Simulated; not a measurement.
Input:

Input:
```yaml
crystal:
  lattice:
    - [5.1391232108, 0.0, 0.0]
    - [0.0, 3.3968065155, 0.0]
    - [0.0, 0.0, 5.5976185664]
  atoms:
    - { symbol: Si, position: [0.8209148077, 0.75, 0.5858275298] }
    - { symbol: Si, position: [0.1790851923, 0.25, 0.4141724702] }
    - { symbol: Si, position: [0.6790851923, 0.25, 0.0858275298] }
    - { symbol: Si, position: [0.3209148077, 0.75, 0.9141724702] }
    - { symbol: Ni, position: [0.5084399388, 0.25, 0.6885505716] }
    - { symbol: Ni, position: [0.4915600612, 0.75, 0.3114494284] }
    - { symbol: Ni, position: [0.9915600612, 0.75, 0.1885505716] }
    - { symbol: Ni, position: [0.0084399388, 0.25, 0.8114494284] }
kpoints:
  mp_grid: { grid: [8, 12, 8] }
  band_path:
    path:
      - [[0.0, 0.0, 0.0], [0.5, 0.0, 0.0], [0.5, 0.5, 0.0], [0.0, 0.5, 0.0], [0.0, 0.0, 0.0], [0.0, 0.0, 0.5], [0.5, 0.0, 0.5], [0.5, 0.5, 0.5], [0.0, 0.5, 0.5], [0.0, 0.0, 0.5]]  # Γ-X-S-Y-Γ-Z-U-R-T-Z
      - [[0.5, 0.0, 0.0], [0.5, 0.0, 0.5]]  # X-U
      - [[0.0, 0.5, 0.0], [0.0, 0.5, 0.5]]  # Y-T
      - [[0.5, 0.5, 0.0], [0.5, 0.5, 0.5]]  # S-R
    npoints: 9
basis: { xc_grid: 2 }
hamiltonian:
  xc: pbe
  pseudopotentials: { paw: { folder: ./paw }, kind: paw }
scf:
  n_extra_bands: 16
  convergence: { dr2_threshold: 0.0000000001 }
  occupations: { method: gaussian, width: 0.05 }
checkpoint: { write: metal.run }
output:
  forces: true
  stress: true
  eigenvalues: true
  cutoff_correction: 700 eV
  dos:
    e_range: [-15.0, 12.0]
    de: 0.05
    nscf_kmesh: { grid: [12, 18, 11] }
    projected: { site_lists: { cell: [Ni, Si] } }
```

Output (shortened):

```
Pseudopotential: Si, paw, valence charge 4
Pseudopotential: Ni, paw, valence charge 18
Functional definition: PBE
Crystal: 8 atoms, lattice volume = 97.715 Å³
Basis set: ecut = 420 eV, 1909 PW (Γ), exchange–correlation on 72×48×80 points (8 copies of the dense FFT grid, shifted against one another)
Bands: 60, of which v1, the nominal top of the filled ones, is band 44 counted from 1 (43 counted from 0)
Symmetry: 8 space group operations
Space group: Pnma (ITA 62), of the structure as read, at distance tolerance 4.6e-5 Å
k-points: 175 of 768
SCF iter   1: F=—  HF=-25908.001664 eV  |F-HF|=—  |Δ(HF+E_count)|=         —  Δρ=9.54e-2  dr2=9.48e0  ethr=3.10e-3  ⟨swp⟩=5.9  Hψ=41816  notcnv=0  defer=334
preconditioner: auto → Kerker (q_TF=auto, 2.681 Å⁻¹)
SCF iter   2: F=—  HF=-25906.824042 eV  |F-HF|=—  |Δ(HF+E_count)|=    1.18e0  Δρ=3.87e-2  dr2=2.34e0  ethr=3.10e-3  ⟨swp⟩=3.0  Hψ=16674  notcnv=0  defer=1695
SCF iter   3: F=—  HF=-25906.253403 eV  |F-HF|=—  |Δ(HF+E_count)|=   5.71e-1  Δρ=1.87e-2  dr2=4.56e-1  ethr=2.66e-3  ⟨swp⟩=2.4  Hψ=12212  notcnv=0  defer=1695
SCF iter   4: F=—  HF=-25906.178769 eV  |F-HF|=—  |Δ(HF+E_count)|=   7.46e-2  Δρ=6.22e-3  dr2=2.21e-2  ethr=5.18e-4  ⟨swp⟩=2.1  Hψ=13255  notcnv=0  defer=1676
SCF iter   5: F=—  HF=-25906.178350 eV  |F-HF|=—  |Δ(HF+E_count)|=   4.19e-4  Δρ=1.79e-3  dr2=2.94e-3  ethr=2.52e-5  ⟨swp⟩=2.3  Hψ=14924  notcnv=0  defer=1674
SCF iter   6: F=—  HF=-25906.178471 eV  |F-HF|=—  |Δ(HF+E_count)|=   1.21e-4  Δρ=5.77e-4  dr2=3.44e-4  ethr=3.34e-6  ⟨swp⟩=1.4  Hψ=10489  notcnv=0  defer=1674
SCF iter   7: F=—  HF=-25906.178456 eV  |F-HF|=—  |Δ(HF+E_count)|=   1.53e-5  Δρ=1.14e-4  dr2=1.32e-5  ethr=3.91e-7  ⟨swp⟩=2.6  Hψ=13917  notcnv=0  defer=1674
SCF iter   8: F=—  HF=-25906.178450 eV  |F-HF|=—  |Δ(HF+E_count)|=   5.93e-6  Δρ=3.18e-5  dr2=7.44e-7  ethr=1.50e-8  ⟨swp⟩=2.5  Hψ=15580  notcnv=0  defer=1674
SCF iter  11: F=-25906.178452 eV  HF=-25906.178452 eV  |F-HF|=5.82e-11  |Δ(HF+E_count)|=  1.09e-10  Δρ=3.24e-7  dr2=8.80e-11  ethr=1.00e-12  ⟨swp⟩=10.5  Hψ=57787  notcnv=0
SCF 1 converged in 11 iterations: F = -25906.178452 eV  dr2 = 8.80e-11
NSCF: frozen V_eff on 112 k-points
NSCF: frozen V_eff on 420 k-points
SCF converged after 11 iterations
Free energy (F): -25906.178452 eV
Harris-Foulkes:  -25906.178452 eV  (|F-HF|=5.82e-11)
Internal energy: -25906.176866 eV  (E = F + TS)
E sigma→0 (E₀):  -25906.177659 eV
Entropy (-TS):   -0.001586 eV (-0.198 meV/atom)
Estimated correction to a cutoff of 700 eV: -0.018232 eV
Fermi energy:    14.447915 eV
--- Per-component energies (eV) ---
  E_band       = -1325.093891
  E_kinetic    = 1540.243052
  E_local      = -15092.280108  (includes V_loc(G=0)·N_el)
  E_nonlocal   = -392.430608
  E_hartree    = 7899.430533
  E_xc         = -686.223440
  E_vxc        = -785.732485  (∫ρ·V_xc dr)
  E_paw        = -8667.598351  (= ΣΔE_a)
  E_vpaw       = -2393.759878  (= ΣTr[D̂ρ^β])
  E_aug_tail   = 0.003819  (compensation charges beyond the density's cutoff)
  E_ewald      = -10507.321764
  E_smearing   = -0.001586  (= −TS)
  E_closure    = 0.000000  (closes the sum)
  Σ components = -25906.178452   (vs F -25906.178452, Δ=0.00e0)
  [band-id]    e_kinetic+e_local+e_nonlocal+2·e_hartree+e_vxc+e_vpaw+e_augmentation_tail = -1325.095140   (vs E_band -1325.093891, Δ=-1.25e-3)
--- Forces (eV/Å), atoms counted from 1 ---
  atom   1  Si     0.01015551     0.00000000    -0.00564184
  atom   2  Si    -0.01015551     0.00000000     0.00564184
  atom   3  Si    -0.01015551     0.00000000    -0.00564184
  atom   4  Si     0.01015551     0.00000000     0.00564184
  atom   5  Ni    -0.00039896     0.00000000     0.00008090
  atom   6  Ni     0.00039896     0.00000000    -0.00008090
  atom   7  Ni     0.00039896     0.00000000     0.00008090
  atom   8  Ni    -0.00039896     0.00000000    -0.00008090
  max |Σ_I F_I| component: 6.94e-18 eV/Å
--- Stress (GPa, compression-positive) ---
        0.129613       0.000000       0.000000
        0.000000      -0.285879       0.000000
        0.000000       0.000000       0.194436
  P = ⅓ Tr σ = 0.0127 GPa (0.127 kbar)
--- Band table (eV; the first three rows and the last of 175) ---
  k-point 0: bands = ["-89.4509", "-89.4474", "-89.4462", "-89.4427", "-49.9133", "-49.9079", "-49.8927", "-49.8832", "-49.8516", "-49.8503", "-49.8402", "-49.8348", "-49.8248", "-49.8196", "-49.8055", "-49.8026", "1.4973", "4.9000", "6.0870", "6.7119", …
  k-point 1: bands = ["-89.4508", "-89.4478", "-89.4458", "-89.4428", "-49.9131", "-49.9081", "-49.8923", "-49.8836", "-49.8515", "-49.8503", "-49.8400", "-49.8351", "-49.8245", "-49.8197", "-49.8054", "-49.8027", "1.5687", "4.5317", "6.3494", "6.7451", …
  k-point 2: bands = ["-89.4506", "-89.4484", "-89.4451", "-89.4430", "-49.9126", "-49.9088", "-49.8912", "-49.8846", "-49.8514", "-49.8505", "-49.8396", "-49.8359", "-49.8238", "-49.8202", "-49.8051", "-49.8030", "1.7817", "3.8662", "6.7590", "6.8400", …
  k-point 174: bands = ["-89.4467", "-89.4467", "-89.4467", "-89.4467", "-49.9006", "-49.9006", "-49.9006", "-49.9006", "-49.8328", "-49.8328", "-49.8328", "-49.8328", "-49.8255", "-49.8255", "-49.8255", "-49.8255", "5.8431", "5.8431", "5.8431", "5.8431", …
```

Cost: about 2.9 core-minutes (a rough figure) on shared cores.

The cell keeps a stress of up to 0.3 GPa. Symmetry was held in the PBE relaxation. No spin polarisation was allowed.

Potentials: the earlier of the program's two PAW sets.

The program is a plane-wave DFT code.
